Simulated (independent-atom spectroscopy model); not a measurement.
X-ray reflectivity of CdTe / SnO₂ / SiO₂

Model calculation of the specular X-ray reflectivity by Parratt recursion with Névot-Croce roughness and Henke factors; no beam divergence or background; θ is the grazing angle of incidence, not 2θ. Photon energy 8047.8 eV; layers from the top.

```tsv
layer	density (g/cm³)	thickness (nm)	roughness of its top (nm)
CdTe	5.75	15.6	0.62
SnO₂	6.84	1.84	0.37
SiO₂	2.2	substrate	0.2
```

(θ (°), log₁₀ R): (0.100, -0.03), (0.150, -0.05), (0.200, -0.08), (0.250, -0.14), (0.300, -0.26), (0.350, -0.66), (0.400, -1.71), (0.450, -1.39), (0.500, -1.48), (0.550, -2.13), (0.600, -2.99), (0.650, -2.18), (0.700, -2.11), (0.750, -2.47), (0.800, -3.79), (0.850, -3.15), (0.900, -2.66), (0.950, -2.70), (1.000, -3.13), (1.050, -4.54), (1.100, -3.51), (1.150, -3.13), (1.200, -3.18), (1.250, -3.59), (1.300, -4.52), (1.350, -3.91), (1.400, -3.57), (1.450, -3.61), (1.500, -3.99), (1.550, -4.68), (1.600, -4.32), (1.650, -4.01), (1.700, -4.04), (1.750, -4.38), (1.800, -4.93), (1.850, -4.71), (1.900, -4.45), (1.950, -4.48), (2.000, -4.78), (2.050, -5.23), (2.100, -5.07), (2.150, -4.85), (2.200, -4.89), (2.250, -5.17), (2.300, -5.48), (2.350, -5.34), (2.400, -5.18), (2.450, -5.23), (2.500, -5.44), (2.550, -5.60), (2.600, -5.51), (2.650, -5.41), (2.700, -5.45), (2.750, -5.58), (2.800, -5.66), (2.850, -5.62), (2.900, -5.57), (2.950, -5.60), (3.000, -5.68), (3.050, -5.74)

The reflectivity stays below one half from 0.35° on. Away from its ends the grid shows 11 minima deeper than 0.02 in log₁₀ R, and log₁₀ R is -5.7 at 3.05°.
